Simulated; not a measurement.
With plane-wave PAW PBE, SiS2 in the orthorhombic phase (Ibam; Si on 4a, S on 8j) relaxes to a = 6.392 Å, b = 11.113 Å, c = 5.593 Å. Si has 4 nearest neighbours from 2.15 Å (tetrahedral); S has 2 nearest neighbours from 2.15 Å (bent). Its formation energy from the elements is -0.68 eV/atom, with no fitted shifts.

The Kohn–Sham gap is 3.09 eV (indirect).

The PBE relaxation kept the symmetry of its start. The volume lies over 15 % above that of the usual cell of this phase: another minimum, or an error of the functional. A crystal of weakly bound chains computed without a dispersion correction: the cell and the soft elastic constants depend strongly on that. The references are the lowest solids computed at this level, not always the standard phases.

Potentials: the earlier of the program's two PAW sets.
